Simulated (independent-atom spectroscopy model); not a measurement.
## Microprobe k-ratios of V₂CdO₄

Material: V₂CdO₄, density 5.624 g/cm³ (from a cell in the Crystallography Open Database). Simulated microprobe data: single-scattering Monte Carlo (8000 tracks, Dirac elastic cross sections, Joy-Luo stopping), k-ratios against notional pure-element standards, absorption on the way out, no fluorescence or Coster-Kronig feeding. H to Be give no line. Absorption of lines under 1 keV comes from tables that are poor there, so their k-ratios are uncertain by tens of per cent; lines near an edge of the matrix are ill-defined too.

Beam 10 keV at normal incidence, take-off angle 52.5°.

| line | mass share (%) | k-ratio | k / mass fraction | escaping fraction | mean depth (nm) |
| --- | --- | --- | --- | --- | --- |
| V Kα | 36.6 | 0.353 | 0.96 | 0.97 | 110 |
| Cd Lα | 40.4 | 0.346 | 0.86 | 0.97 | 130 |
| O Kα | 23.0 | 0.104 | 0.45 | 0.31 | 170 |

Run: 0.43 s of CPU time on 1 thread of Intel(R) Xeon(R) Processor @ 2.60GHz (shared host), peak memory 0.87 GiB. The time includes the standards where they had not yet been cached.
